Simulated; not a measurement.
Si started at a second open point in diamond Si, 65 atoms, charge 0

Method: DFT, PBEsol, PAW, plane waves.

Input:

```yaml
crystal:
  lattice:
    - [10.865579, 0.000000, 0.000000]
    - [0.000000, 10.865579, 0.000000]
    - [0.000000, 0.000000, 10.865579]
  atoms:
    - { symbol: Si, position: [0.000141, 0.002205, 0.002627] }
    - { symbol: Si, position: [0.000391, 0.001801, 0.501114] }
    - { symbol: Si, position: [0.000783, 0.500673, 0.000906] }
    - { symbol: Si, position: [0.002303, 0.500248, 0.496147] }
    - { symbol: Si, position: [0.499095, 0.997920, 0.999069] }
    - { symbol: Si, position: [0.499869, 0.000554, 0.498720] }
    - { symbol: Si, position: [0.503172, 0.502197, 0.999959] }
    - { symbol: Si, position: [0.495482, 0.500787, 0.498659] }
    - { symbol: Si, position: [0.122101, 0.124354, 0.125677] }
    - { symbol: Si, position: [0.124445, 0.125525, 0.625604] }
    - { symbol: Si, position: [0.127518, 0.623573, 0.124774] }
    - { symbol: Si, position: [0.125065, 0.627891, 0.622646] }
    - { symbol: Si, position: [0.622206, 0.124543, 0.125569] }
    - { symbol: Si, position: [0.625955, 0.123923, 0.624671] }
    - { symbol: Si, position: [0.626542, 0.625589, 0.126062] }
    - { symbol: Si, position: [0.625953, 0.626646, 0.622707] }
    - { symbol: Si, position: [0.250682, 0.246003, 0.997165] }
    - { symbol: Si, position: [0.251293, 0.248762, 0.501385] }
    - { symbol: Si, position: [0.246769, 0.748337, 0.003358] }
    - { symbol: Si, position: [0.248600, 0.749574, 0.498923] }
    - { symbol: Si, position: [0.745847, 0.250143, 0.000486] }
    - { symbol: Si, position: [0.748996, 0.247621, 0.502381] }
    - { symbol: Si, position: [0.746457, 0.749812, 0.001507] }
    - { symbol: Si, position: [0.753056, 0.745860, 0.499516] }
    - { symbol: Si, position: [0.374340, 0.373378, 0.125392] }
    - { symbol: Si, position: [0.375168, 0.374255, 0.625663] }
    - { symbol: Si, position: [0.374398, 0.875070, 0.125736] }
    - { symbol: Si, position: [0.374825, 0.876407, 0.624212] }
    - { symbol: Si, position: [0.874154, 0.374138, 0.123929] }
    - { symbol: Si, position: [0.872845, 0.374942, 0.624270] }
    - { symbol: Si, position: [0.875465, 0.874499, 0.125710] }
    - { symbol: Si, position: [0.874218, 0.877529, 0.624695] }
    - { symbol: Si, position: [0.248288, 0.002869, 0.251438] }
    - { symbol: Si, position: [0.248023, 0.001095, 0.749236] }
    - { symbol: Si, position: [0.253462, 0.499789, 0.250656] }
    - { symbol: Si, position: [0.253046, 0.500768, 0.747554] }
    - { symbol: Si, position: [0.747398, 0.001093, 0.250053] }
    - { symbol: Si, position: [0.750663, 0.000892, 0.746481] }
    - { symbol: Si, position: [0.747354, 0.501526, 0.249358] }
    - { symbol: Si, position: [0.750326, 0.498877, 0.749658] }
    - { symbol: Si, position: [0.373372, 0.123735, 0.374384] }
    - { symbol: Si, position: [0.376576, 0.125831, 0.876639] }
    - { symbol: Si, position: [0.373826, 0.627008, 0.372424] }
    - { symbol: Si, position: [0.374315, 0.624747, 0.874570] }
    - { symbol: Si, position: [0.871795, 0.124108, 0.372913] }
    - { symbol: Si, position: [0.877962, 0.122791, 0.872922] }
    - { symbol: Si, position: [0.873015, 0.628521, 0.375064] }
    - { symbol: Si, position: [0.872549, 0.622885, 0.875180] }
    - { symbol: Si, position: [0.000832, 0.250724, 0.250299] }
    - { symbol: Si, position: [0.997545, 0.247645, 0.751790] }
    - { symbol: Si, position: [0.998475, 0.750205, 0.251496] }
    - { symbol: Si, position: [0.000519, 0.752300, 0.752663] }
    - { symbol: Si, position: [0.496257, 0.251304, 0.249765] }
    - { symbol: Si, position: [0.502856, 0.250008, 0.750285] }
    - { symbol: Si, position: [0.498271, 0.749681, 0.249809] }
    - { symbol: Si, position: [0.498503, 0.751481, 0.750000] }
    - { symbol: Si, position: [0.124123, 0.376768, 0.372509] }
    - { symbol: Si, position: [0.126088, 0.376775, 0.879198] }
    - { symbol: Si, position: [0.124822, 0.875221, 0.373905] }
    - { symbol: Si, position: [0.126269, 0.873853, 0.875539] }
    - { symbol: Si, position: [0.628845, 0.376443, 0.374180] }
    - { symbol: Si, position: [0.622154, 0.372287, 0.873926] }
    - { symbol: Si, position: [0.624930, 0.875834, 0.373937] }
    - { symbol: Si, position: [0.626171, 0.877845, 0.876120] }
    - { symbol: Si, position: [0.810400, 0.562851, 0.563482] }
  symmetry: { detect: false }
kpoints:
  mp_grid: { grid: [1, 1, 1], shift: [0.25, 0.25, 0.25] }
hamiltonian:
  xc: pbesol
scf:
  occupations: { method: fermi_dirac, width: 0.01 }
relax:
  f_tol: 0.03
  max_steps: 80
  escape_saddle: false
  adjacent_minimum: "off"
output:
  forces: true
  eigenvalues: true
  populations: true
```

Launch command:

```sh
dft run in.yaml --threads 2 --pin off --max-ram 30400MiB --runs-dir r --events-out ev --progress --plain --backend cuda --devices 0, --max-vram 18GiB
```

The program printed, less machine lines and repeats, with […] for rows cut from tables:

```
Pseudopotentials: kind: paw
Functional definition: PBEsol
  exchange = pbesol_x
  correlation = pbesol_c
Crystal: 65 atoms, lattice volume = 1282.799 Å³
Basis set: ecut = 420 eV, 25173 PW (Γ), exchange–correlation on 150×150×150 points (8 copies of the dense FFT grid, shifted against one another)
Bands: 195, of which v1, the nominal top of the filled ones, is band 130 counted from 1 (129 counted from 0)
Symmetry: 1 space group operations
k-points: 1
Non-local potential: Si, projectors of the file, l = 0: 2, l = 1: 2, l = 2: 2
PAW form: soft (Blöchl's): semilocal exchange-correlation on the pseudo side does not see the compensation charge
PAW frozen core: Si, regenerated for the run's functional, and the local potential with it (the file was generated under x = pbe(κ = 0.804, μ = 0.2195149727645171), c = pbe(β = 0.06672455060314922))
PAW one-centre angular grid: Si, 110 points (default); XC on 64 Gauss nodes
Initial density: superposition of atomic densities (neutral atoms: chi_scale 0, normalization atom), corrected by the library's trained network
Initial wavefunctions: pseudopotential atomic-orbital guess
Functional: x = pbesol(κ = 0.804, μ = 0.12345679012345678), c = pbesol(β = 0.046)
SCF iter   1: F=—  HF=-40392.397373 eV  |F-HF|=—  |Δ(HF+E_count)|=         —  Δρ=4.63e-3  dr2=6.15e-1  ethr=1.77e-3  ⟨swp⟩=6.0  Hψ=904  notcnv=0  defer=40
preconditioner: auto → Resta (q_TF=auto, 2.091 Å⁻¹)  ε∞=5.6  [insulator: Δε(μ)=0.720 eV  Ē_g=7.819 eV  σ=0.010 eV  W_gap=1.00  n_scr=202 (ndim 8)  ℏωp=16.7 eV  f_vac=0.000  D(μ)=0.00/eV (n_scr^D=0)  ε∞_Penn≈5.6]
SCF iter   2: F=—  HF=-40392.291434 eV  |F-HF|=—  |Δ(HF+E_count)|=   1.06e-1  Δρ=2.38e-3  dr2=9.38e-2  ethr=2.36e-4  ⟨swp⟩=2.0  Hψ=232  notcnv=0  defer=58
SCF iter   3: F=—  HF=-40392.269645 eV  |F-HF|=—  |Δ(HF+E_count)|=   2.18e-2  Δρ=7.06e-4  dr2=1.00e-2  ethr=3.61e-5  ⟨swp⟩=2.0  Hψ=270  notcnv=0  defer=60
[…]
SCF 1 converged in 6 iterations: F = -40392.269095 eV  dr2 = 3.62e-6
  greatest PAW one-centre occupation: 0.707 electrons in one spin orbital (limit 2), on the Si atom at site 64 (counted from 0), in its partial waves of l = 0
relax step   1: F+E_penalty+E_count = -40392.26909462 eV  Δ(F+E_penalty+E_count) = +0.000e0 eV  max|allowed force component| = 3.124e0 eV/Å  Δτ_max = 0.0000 Å  (6 SCF iters, dr2 threshold 2.25e-5 eV, accepted)
Initial density: handed on by an earlier stage of this run
Initial wavefunctions: those handed on with the density
[…]
preconditioner: auto → Resta (q_TF=auto, 2.091 Å⁻¹)  ε∞=5.6  [insulator: Δε(μ)=0.420 eV  Ē_g=7.834 eV  σ=0.010 eV  W_gap=1.00  n_scr=202 (ndim 8)  ℏωp=16.7 eV  f_vac=0.000  D(μ)=0.00/eV (n_scr^D=0)  ε∞_Penn≈5.6]
[…]
SCF 2 converged in 5 iterations: F = -40393.317096 eV  dr2 = 1.31e-5
  greatest PAW one-centre occupation: 0.698 electrons in one spin orbital (limit 2), on the Si atom at site 64 (counted from 0), in its partial waves of l = 0
relax step   2: F+E_penalty+E_count = -40393.31709610 eV  Δ(F+E_penalty+E_count) = -1.048e0 eV  max|allowed force component| = 1.373e0 eV/Å  Δτ_max = 0.0772 Å  (5 SCF iters, dr2 threshold 1.00e-4 eV, accepted)
[…]
preconditioner: auto → Resta (q_TF=auto, 2.091 Å⁻¹)  ε∞=5.6  [insulator: Δε(μ)=0.361 eV  Ē_g=7.816 eV  σ=0.010 eV  W_gap=1.00  n_scr=202 (ndim 8)  ℏωp=16.7 eV  f_vac=0.000  D(μ)=0.00/eV (n_scr^D=0)  ε∞_Penn≈5.6]
[…]
relax step   3: F+E_penalty+E_count = -40393.50408155 eV  Δ(F+E_penalty+E_count) = -1.870e-1 eV  max|allowed force component| = 8.655e-2 eV/Å  Δτ_max = 0.0864 Å  (5 SCF iters, dr2 threshold 1.00e-4 eV, accepted)
preconditioner: auto → Resta (q_TF=auto, 2.091 Å⁻¹)  ε∞=5.6  [insulator: Δε(μ)=0.391 eV  Ē_g=7.820 eV  σ=0.010 eV  W_gap=1.00  n_scr=202 (ndim 8)  ℏωp=16.7 eV  f_vac=0.000  D(μ)=0.00/eV (n_scr^D=0)  ε∞_Penn≈5.6]
[…]
SCF 4 converged in 7 iterations: F = -40393.490954 eV  dr2 = 1.02e-8
  greatest PAW one-centre occupation: 0.694 electrons in one spin orbital (limit 2), on the Si atom at site 64 (counted from 0), in its partial waves of l = 0
relax step   4: F+E_penalty+E_count = -40393.49095420 eV  Δ(F+E_penalty+E_count) = +1.313e-2 eV  max|allowed force component| = 8.044e-2 eV/Å  Δτ_max = 0.0788 Å  (7 SCF iters, rejected (line search))
[…]
preconditioner: auto → Resta (q_TF=auto, 2.091 Å⁻¹)  ε∞=5.6  [insulator: Δε(μ)=0.410 eV  Ē_g=7.819 eV  σ=0.010 eV  W_gap=1.00  n_scr=202 (ndim 8)  ℏωp=16.7 eV  f_vac=0.000  D(μ)=0.00/eV (n_scr^D=0)  ε∞_Penn≈5.6]
[…]
SCF 5 converged in 6 iterations: F = -40393.504322 eV  dr2 = 8.43e-8
relax step   5: F+E_penalty+E_count = -40393.50432242 eV  Δ(F+E_penalty+E_count) = -2.409e-4 eV  max|allowed force component| = 9.731e-2 eV/Å  Δτ_max = 0.0324 Å  (6 SCF iters, accepted)
[…]
preconditioner: auto → Resta (q_TF=auto, 2.091 Å⁻¹)  ε∞=5.6  [insulator: Δε(μ)=0.396 eV  Ē_g=7.812 eV  σ=0.010 eV  W_gap=1.00  n_scr=202 (ndim 8)  ℏωp=16.7 eV  f_vac=0.000  D(μ)=0.00/eV (n_scr^D=0)  ε∞_Penn≈5.6]
[…]
SCF iter   5: F=—  HF=-40393.510848 eV  |F-HF|=—  |Δ(HF+E_count)|=   2.98e-8  Δρ=2.76e-6  dr2=2.07e-7  ethr=1.23e-9  ⟨swp⟩=2.0  Hψ=215  notcnv=0  defer=56
SCF iter   6: F=-40393.510848 eV  HF=-40393.510848 eV  |F-HF|=1.39e-9  |Δ(HF+E_count)|=   7.33e-9  Δρ=8.09e-7  dr2=1.45e-8  ethr=3.85e-11  ⟨swp⟩=12.0  Hψ=949  notcnv=0
SCF 6 converged in 6 iterations: F = -40393.510848 eV  dr2 = 1.45e-8
relax step   6: F+E_penalty+E_count = -40393.51084799 eV  Δ(F+E_penalty+E_count) = -6.526e-3 eV  max|allowed force component| = 1.362e-2 eV/Å  Δτ_max = 0.0191 Å  (6 SCF iters, accepted)
SCF converged after 6 iterations
Free energy (F): -40393.510848 eV
Harris-Foulkes:  -40393.510848 eV  (|F-HF|=1.39e-9)
Internal energy: -40393.510848 eV  (E = F + TS)
E sigma→0 (E₀):  -40393.510848 eV
Fermi energy:    6.807991 eV
--- Per-component energies (eV) ---
  E_band       = 313.775360
  E_kinetic    = 2631.086716
  E_local      = -1780.930708  (includes V_loc(G=0)·N_el)
  E_nonlocal   = 1696.265492
  E_hartree    = 489.310683
  E_xc         = -3560.076250
  E_vxc        = -3051.432272  (∫ρ·V_xc dr)
  E_paw        = -32430.947377  (= ΣΔE_a)
  E_vpaw       = -159.835253  (= ΣTr[D̂ρ^β])
  E_aug_tail   = 0.000387  (compensation charges beyond the density's cutoff)
  E_ewald      = -7440.271234
  E_core_change = 2.051443  (= ΣΔE_core)
  E_smearing   = -0.000000  (= −TS)
  E_closure    = 0.000000  (closes the sum)
  Σ components = -40393.510848   (vs F -40393.510848, Δ=0.00e0)
--- Forces (eV/Å), atoms counted from 1 ---
  atom   1  Si    -0.00347479    -0.00037864    -0.00021778
  atom   2  Si    -0.00155931     0.00218814    -0.00169031
  atom   3  Si    -0.00275593    -0.00151767     0.00251752
  atom   4  Si     0.00158231     0.00062136     0.00284164
  atom   5  Si     0.00117167    -0.00267820    -0.00124732
  atom   6  Si     0.00113625     0.00208508    -0.00105888
  atom   7  Si     0.00130793    -0.00056671     0.00127440
  atom   8  Si     0.00436987    -0.00039453    -0.00175961
  atom   9  Si     0.00221113     0.00146690     0.00195534
  atom  10  Si    -0.00152972    -0.00067361     0.00262644
  atom  11  Si    -0.00155325     0.00229009    -0.00051232
  atom  12  Si    -0.00438286     0.00049641    -0.00087827
  atom  13  Si    -0.00001051     0.00162959    -0.00159331
  atom  14  Si     0.00414466    -0.00234408    -0.00067851
  atom  15  Si     0.00287109    -0.00049311    -0.00288868
  atom  16  Si    -0.01059353     0.00566913     0.00789702
  atom  17  Si    -0.00164017     0.00056439    -0.00132216
  atom  18  Si    -0.00268846     0.00273215     0.00000088
  atom  19  Si     0.00240818    -0.00136656    -0.00318717
  atom  20  Si     0.00102467     0.00034861    -0.00029136
  atom  21  Si     0.00169384    -0.00011931     0.00059094
  atom  22  Si     0.00109799    -0.00054954    -0.00099337
  atom  23  Si     0.00196294     0.00038595    -0.00035766
  atom  24  Si     0.00208033    -0.00023236     0.00167783
  atom  25  Si    -0.00150383    -0.00001103     0.00120505
  atom  26  Si     0.00144501    -0.00059257     0.00377418
  atom  27  Si    -0.00081641    -0.00150656     0.00084321
  atom  28  Si     0.00210176    -0.00158005     0.00016795
  atom  29  Si    -0.00199599     0.00060659    -0.00228873
  atom  30  Si    -0.00429470     0.00264740     0.00054261
  atom  31  Si    -0.00163808    -0.00056675    -0.00033258
  atom  32  Si     0.00123304     0.00097774    -0.00314557
  atom  33  Si     0.00027393    -0.00233231     0.00086085
  atom  34  Si     0.00191087    -0.00199187    -0.00052004
  atom  35  Si    -0.00180512     0.00015330     0.00097346
  atom  36  Si    -0.00172681     0.00099018    -0.00110586
  atom  37  Si     0.00022927     0.00231123    -0.00000155
  atom  38  Si     0.00119801    -0.00106365     0.00289348
  atom  39  Si     0.00290199     0.00038080    -0.00065793
  atom  40  Si     0.00228707     0.00185920    -0.00297994
  atom  41  Si    -0.00244331     0.00259374     0.00023916
  atom  42  Si     0.00102512     0.00165803    -0.00043581
  atom  43  Si     0.00016742     0.00310177     0.00000521
  atom  44  Si     0.00218481    -0.00036686    -0.00077205
  atom  45  Si    -0.00047018    -0.00273038     0.00085757
  atom  46  Si    -0.00162338    -0.00000010    -0.00049895
  atom  47  Si    -0.00475211    -0.00387721     0.00488101
  atom  48  Si     0.00114507    -0.00252647     0.00191598
  atom  49  Si    -0.00329613     0.00097627    -0.00023927
  atom  50  Si    -0.00027212    -0.00022019    -0.00016622
  atom  51  Si     0.00039007    -0.00010253    -0.00291386
  atom  52  Si    -0.00618119     0.00212290     0.00328501
  atom  53  Si     0.00350311    -0.00052209     0.00216735
  atom  54  Si     0.00035081    -0.00074584    -0.00031582
  atom  55  Si     0.00263019    -0.00075790    -0.00061528
  atom  56  Si    -0.00007093    -0.00071280    -0.00004921
  atom  57  Si     0.00058395    -0.00262073    -0.00228472
  atom  58  Si    -0.00114519     0.00077866    -0.00157245
  atom  59  Si    -0.00436433    -0.00147792     0.00107629
  atom  60  Si    -0.00297593     0.00240499     0.00233017
  atom  61  Si     0.00012823    -0.00087579    -0.00217063
  atom  62  Si     0.00079333     0.00054582     0.00158984
  atom  63  Si     0.00175888     0.00016799     0.00197806
  atom  64  Si     0.00063424     0.00123460     0.00128608
  atom  65  Si     0.01362125    -0.00748797    -0.01251338
  max |Σ_I F_I| component: 5.07e-6 eV/Å
--- Band table (eV) ---
  k-point 0: bands = ["-5.9091", "-5.2973", "-4.9912", "-4.9910", "-4.6571", "-4.4848", "-4.4844", "-4.1653", "-3.9727", "-3.9465", "-3.9464", "-3.6329", "-3.6324", "-3.5503", "-3.4916", "-3.4912", "-3.4820", "-3.3140", "-3.3136", "-3.2612", "-2.9291", "-2.8088", "-2.8087", "-2.5067", "-2.5059", "-2.4304", "-2.2795", "-2.2791", "-2.2546", "-2.2338", "-2.2333", "-2.2277", "-1.1586", "-0.8443", "-0. …
--- Relaxed structure (6 steps of the walk, 5 accepted, 0 SCFs on fresh bases) ---
  F+E_penalty+E_count = -40393.51084799 eV   max|allowed force component| = 1.362e-2 eV/Å
  atoms:
    - { symbol: Si, position: [0.0002469368892526121, -0.0009600896064907963, -0.0012379990125080144] }
    - { symbol: Si, position: [0.0004451587591866293, 0.002065785763519568, 0.5000268367669906] }
    - { symbol: Si, position: [0.0004570322745048275, 0.5003034377609414, 0.0018459317727879507] }
    - { symbol: Si, position: [0.009742886976860113, 0.5001141491449053, 0.49980222534371704] }
    - { symbol: Si, position: [0.4995920985438211, 1.0009594557720305, 1.000657832105643] }
    - { symbol: Si, position: [0.4980656784620064, 0.00026280710724259864, 0.4990654248137328] }
    - { symbol: Si, position: [0.4980745036615172, 0.4993456303400793, 1.0000327343910187] }
    - { symbol: Si, position: [0.49459413824848375, 0.4992839949450834, 0.49906315107063154] }
    - { symbol: Si, position: [0.12463018760239103, 0.12445646266721493, 0.12418114628546222] }
    - { symbol: Si, position: [0.12617351238536773, 0.12492117728509054, 0.6256701262990569] }
    - { symbol: Si, position: [0.12618589920532425, 0.6259273924161614, 0.1247200529785819] }
    - { symbol: Si, position: [0.12940648968460108, 0.6259414768561051, 0.625763464204699] }
    - { symbol: Si, position: [0.6240924319301251, 0.12627354606523197, 0.12607848441469371] }
    - { symbol: Si, position: [0.6236319082493831, 0.1232052477175911, 0.6247939195065983] }
    - { symbol: Si, position: [0.6236555718430438, 0.6250549276601196, 0.12299121472268755] }
    - { symbol: Si, position: [0.6139914597437164, 0.625305138351978, 0.6250519276483324] }
    - { symbol: Si, position: [0.25039195255415686, 0.2500823573725509, 1.0007068935396077] }
    - { symbol: Si, position: [0.24981288958043263, 0.24852607602079288, 0.49899208488014507] }
    - { symbol: Si, position: [0.24851568696576218, 0.7507599926516494, -0.0011105022037996306] }
    - { symbol: Si, position: [0.25152982337513746, 0.7509741264697035, 0.5000185108671483] }
    - { symbol: Si, position: [0.7487864904335448, 0.248650335598897, 9.994919518849194e-5] }
    - { symbol: Si, position: [0.7487661112353748, 0.24533295139030398, 0.49914344492916907] }
    - { symbol: Si, position: [0.7496775390849862, 0.7510239049837036, 0.0019048538243572942] }
    - { symbol: Si, position: [0.7495624396317536, 0.7604386112319808, 0.4998181760764877] }
    - { symbol: Si, position: [0.37581922135441037, 0.37456244776296976, 0.1260057058844239] }
    - { symbol: Si, position: [0.3725332247034452, 0.37421300284092207, 0.6247602231688751] }
    - { symbol: Si, position: [0.3739247585924911, 0.8752894724228477, 0.12418519595876017] }
    - { symbol: Si, position: [0.3743613177381439, 0.8766821332151477, 0.6257226193144757] }
    - { symbol: Si, position: [0.8745111559085825, 0.37431410145785904, 0.12299960710827769] }
    - { symbol: Si, position: [0.8749621994509136, 0.36457934774995343, 0.6251716468292775] }
    - { symbol: Si, position: [0.875487575941428, 0.8767062405717224, 0.12468310373565114] }
    - { symbol: Si, position: [0.875491290032747, 0.8798994939893798, 0.6258408770139732] }
    - { symbol: Si, position: [0.25038065119230773, 0.0009822707376333478, 0.24981194194252368] }
    - { symbol: Si, position: [0.24851879552076797, -0.0009099663051983847, 0.750483017814672] }
    - { symbol: Si, position: [0.249801187922772, 0.4992295561395683, 0.24833240169740758] }
    - { symbol: Si, position: [0.2515646140067674, 0.5002209192838629, 0.7507958960491756] }
    - { symbol: Si, position: [0.748811399691563, 0.0002817127572559047, 0.24840138726262714] }
    - { symbol: Si, position: [0.7496922953150338, 0.0021441724821084376, 0.7507287552425543] }
    - { symbol: Si, position: [0.7487594755927959, 0.4993831458338364, 0.24514055573718926] }
    - { symbol: Si, position: [0.749596600520829, 0.5000718304146018, 0.7602566181886519] }
    - { symbol: Si, position: [0.3758400313450335, 0.1262541513572921, 0.3742807600822442] }
    - { symbol: Si, position: [0.3738954282587775, 0.12444708319929132, 0.874981070548034] }
    - { symbol: Si, position: [0.3725476681954526, 0.6250027388608917, 0.37398746883482903] }
    - { symbol: Si, position: [0.3743609306135815, 0.6260095873617731, 0.8764561977563035] }
    - { symbol: Si, position: [0.8744932214900418, 0.123219072541844, 0.3740464999058948] }
    - { symbol: Si, position: [0.8754411299676518, 0.12494533708975279, 0.8764568383563636] }
    - { symbol: Si, position: [0.874934778432873, 0.6254977372509282, 0.3643533101656217] }
    - { symbol: Si, position: [0.8755007411054019, 0.6261247158408049, 0.8796853251899288] }
    - { symbol: Si, position: [-0.0025734406644302432, 0.24806103314352765, 0.24782789682843012] }
    - { symbol: Si, position: [1.0041854285961866, 0.24740174951766403, 0.7544356896768452] }
    - { symbol: Si, position: [1.0042000526766879, 0.7547055212382613, 0.247191938298638] }
    - { symbol: Si, position: [-0.0038511563356129113, 0.74655874540554, 0.7463061289058213] }
    - { symbol: Si, position: [0.5025523037486621, 0.2530648248378849, 0.2527827135447351] }
    - { symbol: Si, position: [0.4974340851432153, 0.24806555879364314, 0.7476798133233786] }
    - { symbol: Si, position: [0.4973962497790175, 0.7479377072272017, 0.24780612812180638] }
    - { symbol: Si, position: [0.49690373945598537, 0.7546388628895118, 0.7543797672427679] }
    - { symbol: Si, position: [0.12720169994695738, 0.3708401741277366, 0.3706240044622302] }
    - { symbol: Si, position: [0.12680217592778933, 0.3773793756783462, 0.8771433400754559] }
    - { symbol: Si, position: [0.12686569186086233, 0.8773863564517277, 0.3771456707540443] }
    - { symbol: Si, position: [0.12188938718015953, 0.872324438284367, 0.8720827571020686] }
    - { symbol: Si, position: [0.6282977694237282, 0.37889625826890216, 0.37868705512135625] }
    - { symbol: Si, position: [0.6202424202103966, 0.37079333077546134, 0.8774736184722228] }
    - { symbol: Si, position: [0.6202316851295917, 0.8777003066781363, 0.3705344829493781] }
    - { symbol: Si, position: [0.6268474504380472, 0.8773275754730472, 0.8770547214155112] }
    - { symbol: Si, position: [0.8112799372682145, 0.5620379803856101, 0.5618693654971488] }
--- Löwdin populations: 65 sites ---
  site symbol       q [e]
     0     Si      3.9598
     1     Si      3.9605
[…]
    63     Si      3.9696
    64     Si      4.1244
  spilling = 0.010220 (of n_electrons = 260.000000)
```

Absolute energies hang on the potentials; compare differences alone.

One k point and one spin start were run, so the state needn't be the lowest, and an added charge can sit in a band of the host.

Time: 32 s of wall time on one NVIDIA H100 with 2 processor threads, on a host shared with other runs; peak host memory 1.3 GiB.
